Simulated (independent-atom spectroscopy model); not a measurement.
Microprobe k-ratios of La₅Al₂Ru₃

Material: La₅Al₂Ru₃, density 7.039 g/cm³ (from a DFT-relaxed cell). k-ratios are calculated against notional pure-element standards by Monte Carlo with 8000 tracks; absorption is included, secondary fluorescence is not, and H to Be give no line.

Input settings:

```yaml
task: "epma"
elements: ["La", "Al", "Ru"]
counts: [5, 2, 3]
density: 7.039   # g/cm^3
beam_energy: 20.0   # keV
take_off_angle: 40   # deg
```

Beam 20 keV at normal incidence, take-off angle 40°.

| line | mass share (%) | k-ratio | k / mass fraction | escaping fraction | mean depth (nm) |
| --- | --- | --- | --- | --- | --- |
| La Lα | 66.0 | 0.609 | 0.92 | 0.85 | 360 |
| Al Kα | 5.1 | 0.0218 | 0.43 | 0.29 | 420 |
| Ru Lα | 28.8 | 0.246 | 0.85 | 0.65 | 390 |

Run: 1.1 s of CPU time on 1 thread of Intel(R) Xeon(R) Processor @ 2.60GHz (shared host), peak memory 0.87 GiB. The time includes the standards where they had not yet been cached.
